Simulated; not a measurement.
WO3 (space group Pbcm)

```
CELL_PARAMETERS angstrom
      3.88590     0.00000     0.00000
      0.00000     7.65675     0.00000
      0.00000     0.00000     7.47658
ATOMIC_POSITIONS crystal
  W  0.94380 0.97280 0.75000
  W  0.05620 0.02720 0.25000
  W  0.94380 0.52720 0.25000
  W  0.05620 0.47280 0.75000
  O  0.99393 0.75951 0.25000
  O  0.00607 0.24049 0.75000
  O  0.99393 0.74049 0.75000
  O  0.00607 0.25951 0.25000
  O  0.51085 0.01163 0.25000
  O  0.48915 0.98837 0.75000
  O  0.51085 0.48837 0.75000
  O  0.48915 0.51163 0.25000
  O  0.00000 0.00000 0.50000
  O  0.00000 0.00000 0.00000
  O  0.00000 0.50000 0.50000
  O  0.00000 0.50000 0.00000
```

The volume is varied about the relaxed value V₀ at fixed cell shape. The atoms relax within the cell's symmetry.

All values below come from PBEsol (plane waves to 420 eV, PAW, scalar-relativistic). k mesh 7×4×4 (Γ-centred), Fermi-Dirac smearing 0.05 eV. The energy includes the smearing's −TS. Stress and pressure are positive under compression. With the shape held, the modulus is that of even scaling; a crystal free to change shape is softer. Spin-orbit coupling is left out, though W is heavy. This structure of WO3 comes from the Materials Project and wasn't matched to a measured cell, so whether it has been observed is unchecked; the measured cells at hand have space group No. 2 or 14 or 129 (the last a high-temperature phase). WO3 is run without spin polarisation. WO3 was relaxed with its symmetry unable to fall. The zero of ΔE is the relaxed starting cell.

```tsv
V (Å³/atom)	ΔE (meV/atom)
11.679	272.3
12.235	141.2
12.791	withheld
13.347	13.2
13.903	0.0
14.459	10.9
15.016	39.5
15.572	80.7
16.128	130.6
```

Question: Fit a third-order Birch-Murnaghan form (E₀, V₀, B₀, B₀′ free) to the given rows and predict ΔE at V = 12.791.

Answer: Least squares on the 8 given rows: ΔE = E₀ + (9V₀B₀/16)·y²·[2 + (B₀′ − 4)y], y = (V₀/V)^(2/3) − 1, with V₀ = 13.917 Å³/atom, B₀ = 164.8 GPa (160.2 GPa = 1 eV/Å³; the term in eV is multiplied by 1000), B₀′ = 5.60, E₀ = 0.88 meV/atom; root-mean-square residual 0.90 meV/atom. At 12.791 the fit gives 57.3 meV/atom; the calculation gives 57.6 meV/atom, so the interpolation is off by -0.3 (-0.5 %). For the pressure the fit gives 17.6 GPa against the computed 18.0 GPa.

(Under strain, the slope of the energy per volume gives the stress and its curvature an elastic modulus.)
